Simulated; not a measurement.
**From formation energies to a reaction energy: SrCl**

Computed with an electronic-structure code, DFT PBE, scalar-relativistic, plane waves, PAW. Settings: cutoff 420 eV, Γ-centred meshes spaced at most about 0.3 Å⁻¹, and about 0.25 Å⁻¹ or finer for metals (2π included), Gaussian smearing. No spin polarisation.

The zero of energy is the elements' standard structures at the same level (Cl₂ as a molecule); no fitted shifts are applied.

These are static total energies at zero pressure. In SrCl Fm-3m an odd number of electrons in the primitive cell allows no gap without spin; a larger cell or a magnetic state could open one. A magnetic state wasn't ruled out in cells without spin, among them SrCl Fm-3m.

A trial structure of SrCl (reached from: YbS type (Fm-3m); relaxed: space group Fm-3m (No. 225), a = 6.152 Å) has a formation energy of -1.568 eV/atom. At its composition the lowest mixture among the elements and 2 reference phases computed alike (others may be missing) consists of these:

```tsv
phase	source	ΔE_f (eV/atom)
Sr (solid)	element	0.000
SrCl2 (Fm-3m)	Materials Project	-2.541
```

Question: Write the balanced decomposition and find its energy per atom, per formula unit and per mole of formula units.

Answer: Balancing Sr and Cl gives 2 SrCl → Sr + SrCl2. The left side holds 4 atoms, and the products take 1/4 (Sr) and 3/4 (SrCl2) of them. The mixture therefore lies at 1/4 × (0.000) + 3/4 × (-2.541) = -1.906 eV/atom. The reaction energy is -1.906 − (-1.568) = -0.338 eV/atom. Times 2 atoms that is -0.676 eV per SrCl, and times 96.485 it is -65 kJ per mole of SrCl. Decomposition is downhill, so the trial structure is unstable against this mixture.
